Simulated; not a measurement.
BAsO$_{4}$ in space group I-4 (No. 82; B on 2d, As on 2a, O on 8g), the unnamed program at the PBE level (PAW), all energies at zero smearing, with the estimated change up to a 700 eV cutoff added, with one set of potentials and settings (totals compare only within such a set). Cell of 6 atoms (1 B, 1 As, 4 O): -7281.954 eV.

```tsv
element	reference phase	E (eV/atom)
B	R-3m, 12 atoms in the cell	-155.9161
As	R-3m, 2 atoms in the cell	-4856.1377
O	C2/m, 4 atoms in the cell, spin-polarised	-565.0000
```

Formation energy per atom, worked out: (-7281.954 − 1×(-155.9161) − 1×(-4856.1377) − 4×(-565.0000))/6 = -1.650 eV/atom (-159 kJ per mol of atoms), at 0 K, without zero-point energy or fitted corrections.

The first step of the workflow began from a Materials Project structure, measured or hypothetical; the Crystallography Open Database files this formula in space group No. 82, but the cells were not matched. Its standing as an ambient phase is unchecked. The PBE relaxation kept the symmetry of its start; whether a distortion lowers the energy is not shown. The references are the lowest solids computed at this level, not always the standard phases (solids in place of the gases).

Potentials: the later of the program's two PAW sets.
